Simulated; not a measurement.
# Fields on a plane of hypothetical CeO2 (CdI2 type)

```
CELL_PARAMETERS angstrom
      3.60166     0.00000     0.00000
     -1.80083     3.11913     0.00000
      0.00000     0.00000     4.52302
ATOMIC_POSITIONS crystal
  Ce 0.00000 0.00000 0.00000
  O  0.33333 0.66667 0.20033
  O  0.66667 0.33333 0.79967
```

The slice is a (1 -1 0 0) plane (indices of the conventional cell) through the point (0.000, 0.000, 0.000) (fractional), spanned by u = [110] and v = [001] in vectors of this cell: u (3.60 Å) and v (4.52 Å, at 90° to u). It covers one period; positions are fractions (u, v).

Atoms on it: Ce at (0.00, 0.00).

The numbers are results of PBE-D3(BJ) (plane waves to 420 eV, PAW, scalar-relativistic), not measurements. k mesh 11×11×7. These are valence fields of a PAW run, semicore shells included where kept as valence: close to a nucleus they are smooth pseudo fields. CeO2 is run without spin polarisation. CeO2 was placed on the CdI2 prototype; in this space group it isn't among the measured cells at hand, so it is a hypothetical phase, unless it forms under other conditions; the measured ambient cells at hand have space group No. 225. CeO2 was relaxed with its symmetry unable to fall. The PAW data are the program's earlier set. The filling of the f shell was not checked against other fillings, so treat energies with care.

```
|xxxxxxxxxxxx    --====--    xxxxxxxxxx|
|xxxxxxxxxx      --++++--      xxxxxxxx|
|xxxxxxxxxx    ..==++++==..    xxxxxxxx|
|xxxxxxxx      --++****++--      xxxxxx|
|xxxx        ::==********==::        xx|
|          ::==**########**==::        |
|        ::==**##%%%%%%%%##**==::      |
|....::--==**##%%%%@@@@%%%%##**==--::..|
|----==++**##%%%%@@@@@@@@%%%%##**++==--|
|++++++**####%%@@@@@@@@@@@@%%####**++++|
|********##%%%%@@@@@@@@@@@@%%%%##******|
|******####%%%%@@@@@@@@@@@@%%%%####****|
|********##%%%%@@@@@@@@@@@@%%%%##******|
|++++++**####%%@@@@@@@@@@@@%%####**++++|
|----==++**##%%%%@@@@@@@@%%%%##**++==--|
|....::--==**##%%%%@@@@%%%%##**==--::..|
|        ::==**##%%%%%%%%##**==::      |
|          ::==**########**==::        |
|xxxx        ::==********==::        xx|
|xxxxxxxx      --++****++--      xxxxxx|
|xxxxxxxxxx    ..==++++==..    xxxxxxxx|
|xxxxxxxxxx      --++++--      xxxxxxxx|
|xxxxxxxxxxxx    --====--    xxxxxxxxxx|
|xxxxxxxxxxxx    --====--    xxxxxxxxxx|
```
Scale: ten equal steps from 1.00 (start of ' ') to 9.14 (end of '@'), in the order ' .:-=+*#%@'. Values: electrostatic potential energy of an electron, from the cell's mean, in eV. The map has 19 points along u (two characters each, u = 0 at the left) and 24 along v (v = 0 in the bottom row). Points within 1 Å of a nucleus are blanked (x), as the pseudised field means little there. Values under 1 eV are set to 1. The zero, the cell's mean, hangs on the PAW cores.

| v \ u | 0.00 | 0.11 | 0.21 | 0.32 | 0.42 | 0.53 | 0.63 | 0.74 | 0.84 | 0.95 |
|---|---|---|---|---|---|---|---|---|---|---|
| 0.92 | 0.4 | 0.4 | 0.1 | -0.4 | -0.7 | -0.7 | -0.6 | -0.1 | 0.3 | 0.4 |
| 0.83 | 0.2 | 0.1 | -0.2 | -0.6 | -0.6 | -0.6 | -0.6 | -0.4 | 0.0 | 0.2 |
| 0.75 | -0.4 | -0.5 | -0.8 | -0.8 | -0.7 | -0.6 | -0.8 | -0.8 | -0.6 | -0.4 |
| 0.67 | -1.2 | -1.2 | -1.3 | -1.1 | -1.0 | -0.9 | -1.0 | -1.2 | -1.3 | -1.2 |
| 0.58 | -1.8 | -1.8 | -1.7 | -1.5 | -1.3 | -1.3 | -1.4 | -1.6 | -1.7 | -1.8 |
| 0.50 | -2.0 | -2.0 | -1.9 | -1.7 | -1.6 | -1.5 | -1.6 | -1.8 | -1.9 | -2.0 |
| 0.42 | -1.8 | -1.8 | -1.7 | -1.5 | -1.3 | -1.3 | -1.4 | -1.6 | -1.7 | -1.8 |
| 0.33 | -1.2 | -1.2 | -1.3 | -1.1 | -1.0 | -0.9 | -1.0 | -1.2 | -1.3 | -1.2 |
| 0.25 | -0.4 | -0.5 | -0.8 | -0.8 | -0.7 | -0.6 | -0.8 | -0.8 | -0.6 | -0.4 |
| 0.17 | 0.2 | 0.1 | -0.2 | -0.6 | -0.6 | -0.6 | -0.6 | -0.4 | 0.0 | 0.2 |
| 0.08 | 0.4 | 0.4 | 0.1 | -0.4 | -0.7 | -0.7 | -0.6 | -0.1 | 0.3 | 0.4 |
| 0.00 | 0.3 | 0.4 | 0.2 | -0.3 | -0.7 | -0.8 | -0.6 | 0.0 | 0.3 | 0.3 |

Values: log₁₀ of the valence density in e/Å³. The scale is logarithmic, as a density can span decades between atoms and voids.
